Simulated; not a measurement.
KYTe₂ (R-3m), relaxed with PBE (plane waves, PAW): a = b = 4.4980 Å, c = 24.7248 Å, α = β = 90.00°, γ = 120.00°.

- gap (eV) = 1.33
- ΔH_f (eV/atom) = -1.42

Question: The same phase is relaxed and computed with r²SCAN in the same code. What are the cell and these values now?

Answer: a = 4.493 Å, b = 4.493 Å, c = 24.512 Å, α = 90.00°, β = 90.00°, γ = 120.00°.

gap (eV): 1.68
ΔH_f (eV/atom): -1.68

Standing as an ambient phase not checked: KYTe2, R-3m (K on 3b, Y on 3a, Te on 6c). All cells were relaxed under the symmetry of their starts (and spin orders); stability against distortions was not tested throughout. Rows with no word on spin ran without spin polarisation. Spin–orbit coupling is left out wherever it is not named.

Potentials: the later of the program's two PAW sets.

The program is a plane-wave DFT code.

Formation energies count from the lowest solids of the elements computed at the same level, not from gases.
